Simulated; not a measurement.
InAgTe₂:
```
CELL_PARAMETERS angstrom
      2.10229     1.21376     6.80267
     -2.10229     1.21376     6.80267
      0.00000    -2.42751     6.80267
ATOMIC_POSITIONS crystal
  In 0.50000 0.50000 0.50000
  Ag 0.00000 0.00000 0.00000
  Te 0.25429 0.25429 0.25429
  Te 0.74571 0.74571 0.74571
```

Relaxed with PBEsol. Special points in fractions of this cell's reciprocal vectors: Γ (0.000, 0.000, 0.000); T (0.500, 0.500, 0.500); H2 (0.812, 0.188, 0.500); H0 (0.500, -0.188, 0.188); L (0.500, 0.000, 0.000); S0 (0.344, -0.344, 0.000); S2 (0.656, 0.000, 0.344); F (0.500, 0.000, 0.500).

List the band energies nearest the Fermi level at these points for DFT-PBEsol with spin–orbit coupling with PAW potentials.

In eV from the Fermi level; about four levels below and three above (degenerate sets whole), none deeper than 8.9 eV; points with the same levels are listed once.

```json
[
 {"k": "Γ", "below": "-0.49 -0.49 -0.23 -0.23", "above": "0.14 0.14 0.34 0.34"},
 {"k": "T", "below": "-0.44 -0.44 -0.35 -0.35", "above": "0.03 0.03 2.09 2.09"},
 {"k": "H2", "below": "-1.68 -1.68 -1.43 -1.43", "above": "0.87 0.87 1.82 1.82"},
 {"k": "L", "below": "-1.75 -1.75 -1.33 -1.33", "above": "0.15 0.15 1.40 1.40"},
 {"k": "S0", "below": "-2.01 -2.01 -1.30 -1.30", "above": "0.79 0.79 2.55 2.55"},
 {"k": "F", "below": "-1.83 -1.83 -0.10 -0.10", "above": "0.40 0.40 2.26 2.26"}
]
```

Space group R-3m. The first step of the workflow began from a Materials Project structure, measured or hypothetical; the Crystallography Open Database copy checked does not list it. COD files the formula under space group No. 122, so this cell is another polymorph or a model. With In and Ag taken as one species the cell has the higher symmetry Fm-3m, so it may be an ordered model of a mixed-site phase. Its standing as an ambient phase is unchecked. The PBEsol relaxation kept the symmetry of its start; whether a distortion lowers the energy is not shown. No spin polarisation was allowed.

Potentials: the later of the program's two PAW sets.
